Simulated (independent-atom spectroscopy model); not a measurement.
**Ion backscattering of Tb₂Ti₂S₂O₅**

Material: Tb₂Ti₂S₂O₅, density 5.655 g/cm³ (from a cell in the Crystallography Open Database). Simulated ion backscattering from a thin film (Rutherford cross sections with L'Ecuyer screening, mean atomic weights, no energy loss or resonances); ideal resolution, and atoms about as light as the ion give no peak.

Conditions: 2.3 MeV ⁴He ions, scattering angle 150°.

```csv
energy (keV),assignment,relative intensity,kinematic factor,cross section (b/sr)
885,O,3.4,0.3848,0.0643
1440,S,6.0,0.6259,0.280
1682,Ti,11.4,0.7314,0.537
2094,Tb,100.0,0.9103,4.70
```

Task: How do the shares of the listed intensity compare with the atomic fractions?

Result: Tb: 82.8 % of the intensity, 18.2 % of the atoms; Ti: 9.5 % of the intensity, 18.2 % of the atoms; S: 4.9 % of the intensity, 18.2 % of the atoms; O: 2.8 % of the intensity, 45.5 % of the atoms. The Rutherford cross section grows roughly as Z².
